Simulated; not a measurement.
A relaxed structure of GeS. Space group Pnma (No. 62). All values below come from PBEsol (plane waves to 420 eV, PAW, scalar-relativistic).

```xyz
8
Lattice="7.6980 0.0000 0.0000 0.0000 3.6236 0.0000 0.0000 0.0000 5.6192" Properties=species:S:1:pos:R:3 pbc="T T T"
S      2.4835     2.7177     2.2748
S      1.3655     0.9059     5.0844
S      5.2145     0.9059     3.3444
S      6.3325     2.7177     0.5348
Ge     0.0546     2.7177     4.0965
Ge     7.6433     0.9059     1.5227
Ge     3.9036     2.7177     4.3323
Ge     3.7944     0.9059     1.2869
```

```json
{
  "volume_per_atom": "19.59 Å³",
  "band_gap": "0.61 eV, indirect (valence top at Γ, conduction bottom at 75 % of the way from Γ to Z) (no spin-orbit coupling)",
  "smallest_direct_gap": "0.96 eV at k = (0, 0, 0.375)",
  "shortest_distances": "Ge–S 2.44 Å; Ge–Ge 3.15 Å; S–S 3.45 Å",
  "k-mesh": "6×13×8"
}
```

Band energies at high-symmetry points (eV from the VBM; labels of this space group; no spin-orbit coupling), from −5 eV up to 2.8 eV:

| point | energies |
|---|---|
| Γ | -3.90 -3.18 -2.82 -2.44 -2.36 -2.16 -1.85 -1.39 -0.94 0.00 2.09 2.10 2.15 2.60 |
| X | -4.78 -4.78 -3.63 -3.63 -3.52 -3.52 -1.95 -1.95 -1.09 -1.09 -0.26 -0.26 1.33 1.33 2.60 2.60 |
| S | -4.81 -4.81 -4.81 -4.81 -3.41 -3.41 -3.41 -3.41 -2.33 -2.33 -2.33 -2.33 0.97 0.97 0.97 0.97 |
| Y | -4.71 -4.71 -4.37 -4.37 -3.99 -3.99 -3.49 -3.49 -3.00 -3.00 -1.73 -1.73 2.04 2.04 2.54 2.54 2.59 2.59 |
| Z | -4.59 -4.59 -3.31 -3.31 -2.51 -2.51 -2.17 -2.17 -1.68 -1.68 -0.97 -0.97 0.98 0.98 1.84 1.84 2.29 2.29 |
| U | -4.36 -4.36 -3.25 -3.25 -2.67 -2.67 -2.30 -2.30 -1.35 -1.35 -1.08 -1.08 1.10 1.10 2.49 2.49 2.66 2.66 |
| R | -4.67 -4.67 -4.67 -4.67 -3.77 -3.77 -3.77 -3.77 -1.57 -1.57 -1.57 -1.57 2.53 2.53 2.53 2.53 |
| T | -2.60 -2.60 -2.44 -2.44 -1.96 -1.96 -0.98 -0.98 0.81 0.81 2.06 2.06 |

No spin polarisation in the result.

The run could not lose the symmetry of its start.

It was reached from a disturbed copy of a P6₃/mmc (No. 194) cell (NiAs type), against which it lies -0.10 eV/atom.

The first start was generated by placing the elements on the sites of a structure type. This is a hypothetical polymorph. The known layered GeS has the same space group, Pnma (No. 62), but a different cell and stacking, so the gap and bands above aren't those of that phase.
